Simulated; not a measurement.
ZnSe (zinc blende, space group No. 216) at seven volumes, plane-wave PAW HSE06, scaled uniformly. One row is withheld.

| V (Å³/atom) | P (GPa) | gap on the k-mesh (eV) |
|---|---|---|
| 21.073 | 7.22 | 2.76 |
| 21.768 | ? | ? |
| 22.463 | 2.02 | 2.47 |
| 23.157 | -0.01 | 2.33 |
| 23.852 | -1.73 | 2.20 |
| 24.547 | -3.19 | 2.08 |
| 25.242 | -4.45 | 1.96 |

Task: Fit the shown pressures and predict the withheld one.

Result: P = (3/2)B₀(x^(7/2) − x^(5/2))[1 + (3/4)(B′ − 4)(x − 1)] with x = (V₀/V)^(2/3). Least squares on the six rows gives V₀ = 23.155 Å³/atom, B₀ = 62.3 GPa, B′ = 4.40. At V = 21.768, x = 1.0420 and P = 4.41 GPa. The run itself gave 4.41 GPa.

Task: Do the same for the gap.

Result: A parabola in y = ln(V/V₀) gives E_g = 2.33 + (-4.4)y + (1)y² eV; at y = -0.0618 that is 2.61 eV. The run gave 2.61 eV.

Space group F-43m (zinc blende). Symmetry was held in the HSE06 relaxation. Spin–orbit coupling is left out wherever it is not named.

Potentials: the earlier of the program's two PAW sets. The files were generated under PBE; for other functionals the program regenerates the frozen cores, and for LDA and PBEsol the local potential too.
